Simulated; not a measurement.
**Polymorphs of I**

5 relaxations of I ended in 5 distinct structures. Method: r2SCAN+rVV10 (plane waves to 500 eV, PAW, scalar-relativistic).

```csv
#,space group,Pearson,type,E − E(lowest) (eV/atom),V (Å³/atom),runs ending here
1,Fmmm (nearly I4/mmm),oF4,–,0.00,38.11,1
2,Fmmm,oF8,–,0.04,41.15,1
3,R-3m,hR1,–,0.26,38.06,1
4,P6₃/mmc,hP4,–,0.34,51.80,1
5,P6/mmm,hP2,–,0.36,55.30,1
```

All are gapless at this level. Fmmm (nearly I4/mmm), oF4 is the lowest of the structures listed here, but not the ground state: a run left out of the table points to a lower one.

```cif
data_I4
_chemical_formula_sum 'I4'
_space_group_name_H-M_alt 'Fmmm'
_space_group_IT_number 69
_space_group_name_Hall '-F 2 2'
_cell_length_a 4.52720
_cell_length_b 4.53694
_cell_length_c 7.42178
_cell_angle_alpha 90.000
_cell_angle_beta 90.000
_cell_angle_gamma 90.000
loop_
_space_group_symop_operation_xyz
  'x, y, z'
  '-x, -y, -z'
  '-x, -y, z'
  'x, y, -z'
  'x, -y, -z'
  '-x, y, z'
  '-x, y, -z'
  'x, -y, z'
  'x, y+1/2, z+1/2'
  '-x, -y+1/2, -z+1/2'
  '-x, -y+1/2, z+1/2'
  'x, y+1/2, -z+1/2'
  'x, -y+1/2, -z+1/2'
  '-x, y+1/2, z+1/2'
  '-x, y+1/2, -z+1/2'
  'x, -y+1/2, z+1/2'
  'x+1/2, y, z+1/2'
  '-x+1/2, -y, -z+1/2'
  '-x+1/2, -y, z+1/2'
  'x+1/2, y, -z+1/2'
  'x+1/2, -y, -z+1/2'
  '-x+1/2, y, z+1/2'
  '-x+1/2, y, -z+1/2'
  'x+1/2, -y, z+1/2'
  'x+1/2, y+1/2, z'
  '-x+1/2, -y+1/2, -z'
  '-x+1/2, -y+1/2, z'
  'x+1/2, y+1/2, -z'
  'x+1/2, -y+1/2, -z'
  '-x+1/2, y+1/2, z'
  '-x+1/2, y+1/2, -z'
  'x+1/2, -y+1/2, z'
loop_
_atom_site_label
_atom_site_type_symbol
_atom_site_symmetry_multiplicity
_atom_site_Wyckoff_symbol
_atom_site_fract_x
_atom_site_fract_y
_atom_site_fract_z
_atom_site_occupancy
I1 I 4 a 0.00000 0.00000 0.00000 1
```
(The calculation used a cell of 1 atom; values per cell refer to that cell.)

2 runs with a doubtful electronic state, a coarser numerical grid, an end not at rest or a source that can't be used are left out; one of them points to a structure below all those listed. Each run could gain symmetry but not lose that of its start, so entries can be saddle points. Known forms of I include space group No. 64. That form is not among the structures listed here. All of these are generated cells (placed on structure types, drawn at random, substituted or restacked) that were not matched to a known phase here. Energies are at zero temperature and pressure, without zero-point motion. The runs use different k-meshes, so differences are rounded accordingly. No spin polarisation in the result.
